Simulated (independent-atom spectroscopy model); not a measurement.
**X-ray reflectivity of AlN / Pd / Ta / InP**

Model calculation of the specular X-ray reflectivity by Parratt recursion with Névot-Croce roughness and Henke factors; no beam divergence or background; θ is the grazing angle of incidence, not 2θ. Photon energy 17479.3 eV; layers from the top.

| layer | density (g/cm³) | thickness (nm) | roughness of its top (nm) |
| --- | --- | --- | --- |
| AlN | 3.08 | 3.12 | 0.58 |
| Pd | 11.61 | 2.96 | 0.22 |
| Ta | 14.49 | 5.8 | 0.85 |
| InP | 4.81 | substrate | 0.27 |

```
θ (°)  log₁₀ R
 0.09    -0.01
 0.13    -0.02
 0.17    -0.06
 0.21    -0.20
 0.25    -0.60
 0.29    -1.48
 0.33    -2.99
 0.37    -2.38
 0.41    -2.19
 0.45    -2.35
 0.49    -2.97
 0.53    -4.45
 0.57    -2.93
 0.61    -2.71
 0.65    -2.86
 0.69    -3.42
 0.73    -4.95
 0.77    -3.71
 0.81    -3.42
 0.85    -3.48
 0.89    -3.82
 0.93    -4.63
 0.97    -5.32
 1.01    -4.28
 1.05    -4.03
 1.09    -4.08
 1.13    -4.42
 1.17    -5.45
 1.21    -5.23
 1.25    -4.56
 1.29    -4.43
 1.33    -4.59
 1.37    -5.10
 1.41    -6.72
 1.45    -5.36
 1.49    -4.95
 1.53    -4.92
 1.57    -5.15
 1.61    -5.78
 1.65    -6.78
 1.69    -5.65
 1.73    -5.35
 1.77    -5.37
 1.81    -5.67
 1.85    -6.43
 1.89    -6.68
 1.93    -5.95
 1.97    -5.76
 2.01    -5.84
 2.05    -6.21
```

The reflectivity stays below one half from 0.25° on. Away from its ends the grid shows 8 minima deeper than 0.02 in log₁₀ R, and log₁₀ R is -6.2 at 2.05°.
